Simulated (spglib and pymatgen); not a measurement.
## WSe$_{2}$: a form to analyse

A powder of WSe$_{2}$ is trigonal.

Simulated powder pattern, Ag Kα, λ = 0.560885 Å (kinematic, ideal powder, no thermal factors, no anomalous dispersion; the 18 strongest lines at most, above 1 %, up to 2θ = 30°):

| 2θ (°) | I/Imax (%) |
|---|---|
| 2.65 | 22 |
| 4.41 | 100 |
| 5.30 | 22 |
| 11.20 | 32 |
| 11.51 | 9.1 |
| 12.05 | 17 |
| 12.40 | 8.5 |
| 13.26 | 89 |
| 13.75 | 11 |
| 16.07 | 50 |
| 16.72 | 22 |
| 18.61 | 8.3 |
| 19.47 | 29 |
| 19.97 | 16 |
| 23.62 | 18 |
| 25.34 | 14 |
| 27.06 | 16 |
| 27.69 | 10.0 |

Task: Index the lines and give the lattice centring and cell parameters.

Result: Centring P, a = b = 3.3178 Å, c = 36.4183 Å, α = β = 90.00°, γ = 120.00°. Lines: 2.65° (0003), 4.41° (0005), 5.30° (0006), 11.20° (1 0 -1 0), 11.51° (1 0 -1 3)+(0 1 -1 3), 12.05° (1 0 -1 5)+(0 1 -1 5), 12.40° (0 1 -1 6)+(1 0 -1 6), 13.26° (0 1 -1 8)+(1 0 -1 8), 13.75° (1 0 -1 9)+(0 1 -1 9), 16.07° (0 1 -1 13)+(1 0 -1 13), 16.72° (1 0 -1 14)+(0 1 -1 14), 18.61° (0 0 0 21), 19.47° (1 1 -2 0), 19.97° (1 1 -2 5), 23.62° (2 0 -2 8)+(0 2 -2 8), 25.34° (2 0 -2 13)+(0 2 -2 13), 27.06° (1 1 -2 21), 27.69° (1 1 -2 22). The structure behind the pattern has space group P-3m1 (No. 164); the lines alone need not fix it.

Structure: Materials Project mp-1028698, relaxed with DFT. Analysis: spglib and pymatgen, 0.01 Å.
